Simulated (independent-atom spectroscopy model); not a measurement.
**X-ray reflectivity of HfO₂ / GaAs**

Calculated: specular X-ray reflectivity by Parratt recursion with Névot-Croce roughness and Henke factors; no beam divergence or background; θ is the grazing angle of incidence, not 2θ. Photon energy 17479.3 eV; layers from the top.

```tsv
layer	density (g/cm³)	thickness (nm)	roughness of its top (nm)
HfO₂	8.67	7.51	0.12
GaAs	5.32	substrate	0.71
```

(θ (°), log₁₀ R): (0.100, -0.04), (0.150, -0.19), (0.200, -0.67), (0.250, -1.31), (0.300, -2.11), (0.350, -2.44), (0.400, -2.41), (0.450, -2.56), (0.500, -2.89), (0.550, -3.26), (0.600, -3.38), (0.650, -3.38), (0.700, -3.47), (0.750, -3.66), (0.800, -3.86), (0.850, -3.98), (0.900, -4.03), (0.950, -4.10), (1.000, -4.21), (1.050, -4.33), (1.100, -4.43), (1.150, -4.50), (1.200, -4.57), (1.250, -4.65), (1.300, -4.73), (1.350, -4.81), (1.400, -4.88), (1.450, -4.95), (1.500, -5.02), (1.550, -5.08), (1.600, -5.15), (1.650, -5.21), (1.700, -5.27), (1.750, -5.33), (1.800, -5.39), (1.850, -5.45), (1.900, -5.51), (1.950, -5.57), (2.000, -5.62), (2.050, -5.68), (2.100, -5.73), (2.150, -5.79), (2.200, -5.84), (2.250, -5.89), (2.300, -5.94), (2.350, -6.00), (2.400, -6.05), (2.450, -6.10), (2.500, -6.15), (2.550, -6.20)

The reflectivity stays below one half from 0.2° on. Away from its ends the grid shows 1 minimum deeper than 0.02 in log₁₀ R, and log₁₀ R is -6.2 at 2.55°.
